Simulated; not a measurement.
Problem. C in space group R-3m (No. 166; Pearson symbol hR10) is relaxed with DFT-PBEsol with PAW potentials. What lattice parameters of the conventional cell result?

Solution. a = 2.507 Å, c = 30.950 Å.

Problem. Give the free coordinates with the occupied sites.

Solution. In one choice of origin and axes:

| atom | site | symmetry | x | y | z |
|---|---|---|---|---|---|
| C | 6c | 3m | 0.0000 | 0.0000 | 0.4253 |
| C | 6c | 3m | 0.0000 | 0.0000 | 0.1584 |
| C | 6c | 3m | 0.0000 | 0.0000 | 0.1087 |
| C | 6c | 3m | 0.0000 | 0.0000 | 0.0248 |
| C | 6c | 3m | 0.0000 | 0.0000 | 0.3749 |

Problem. Is it a metal or does it have a gap at this level?

Solution. A gap of 4.37 eV, indirect.

The first step of the workflow began from a Materials Project structure, measured or hypothetical; the Crystallography Open Database files this formula in space group No. 166, but the cells were not matched. It is not the phase usual at ambient conditions (space group No. 194, 227). The cell was relaxed with PBEsol under the symmetry of its start; whether a distortion lowers the energy is not shown.

Potentials: the later of the program's two PAW sets.
